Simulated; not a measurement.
# Stationary points along a deformation path in Si

Theory: DFT PBEsol, scalar-relativistic, plane waves, PAW. The runs took a 420 eV cutoff, a Γ-centred 12×12×12 mesh and Gaussian smearing (0.03 eV). No spin polarisation. Energies are free energies at this smearing, counted from the undisturbed cell; pressure is positive in compression.

The undisturbed cell (as given, not relaxed at this level; it stands at -0.3 GPa; this form isn't the usual structure):

```xyz
4
Lattice="-3.3254 3.3254 1.9224 3.3254 -3.3254 1.9224 3.3254 3.3254 -1.9224" Properties=species:S:1:pos:R:3 pbc="T T T"
Si    1.1892    1.1892    0.0000
Si    2.1363    2.1363    1.9224
Si    2.1363   -2.1363    1.9224
Si   -2.1363    2.1363    1.9224
```

At fixed volume and fractional coordinates, lengths along (0.000, 0.000, 1.000) are scaled against those across it; ρ is that ratio over its starting value. V = 21.259 Å³/atom. Δσ is the stress along the axis less the mean stress across it (compression positive).

| ρ | ΔE (meV/atom) | Δσ (GPa) | space group |
| --- | --- | --- | --- |
| 0.800 | 377.8 | 34.50 | I4/mmm |
| 0.850 | 205.3 | 28.29 | I4/mmm |
| 0.920 | 53.9 | 14.74 | I4/mmm |
| 0.960 | 12.7 | 7.15 | I4/mmm |
| 1.000 | 0.0 | -0.12 | I4/mmm |
| 1.050 | 18.7 | -8.42 | I4/mmm |
| 1.100 | 68.6 | -15.69 | I4/mmm |
| 1.200 | 237.5 | -27.92 | I4/mmm |
| 1.300 | 469.1 | -36.97 | I4/mmm |

How does the stress give the slope of the energy, and where is the energy stationary?

Along the path d ln(length) is 2/3 d ln ρ on the axis and −1/3 d ln ρ across it, so dE/d ln ρ = −(2/3) V Δσ: the energy falls with ρ where Δσ is positive. Δσ vanishes or changes sign between ρ = 0.960 and 1.000, a minimum (near 1.00 by linear interpolation). Pairs of stationary points between two samples would go unseen, and could change a minimum read from distant neighbours into a maximum.

Integrate that slope from ρ = 1 to 1.200 by the trapezoid rule.

With V/N in Å³ and 1 eV/Å³ = 160.2 GPa the slopes at ρ = 1.000, 1.050, 1.100, 1.200 are 11, 744, 1388, 2469 meV/atom per unit of ln ρ. The steps add 18.4 + 49.6 + 167.8 = 235.8 meV/atom, against 237.5 from the energies; the trapezoid rule misses the curvature of the slope within each step.

Forces appear on the atoms along this scan, and letting them relax would lower the energy and soften the response. The gap closes along the scan, which can put kinks into the curve.

Cost: 9 of the runs behind this (PBEsol single point; inputs of 4 atoms) took 3.1 to 4.7 s of wall time each (median 3.4 s), on one thread (processor not recorded). The program was a development build.
